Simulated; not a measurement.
Values for one crystal, relaxed and computed with DFT-HSE06 with PAW potentials; other levels are named.

```yaml
volume_per_atom: 20.41 Å³
band_gap: 2.66 eV (indirect)
Pressure derivative B′: 4.1
smallest_direct_gap_on_the_standard_path: 3.55 eV
conduction_band_minimum: at X (3 equivalent valleys)
Bulk modulus (Birch–Murnaghan fit): 66.2 GPa
valence_band_maximum: at Γ
```

Q: Which of these materials gives this?
(A) MgSe, rock salt
(B) CaS, rock salt
(C) MgO, CsCl type
(D) CdSe, zinc blende

A: A, MgSe, rock salt

Space group Fm-3m (rock salt). The cell was relaxed with HSE06 under the symmetry of its start. The hybrid was solved on a coarse mesh, the path and, where they were found, the r²SCAN edge points; its band edges are the extreme levels among these. Spin–orbit coupling is left out wherever it is not named.

Potentials: the later of the program's two PAW sets.
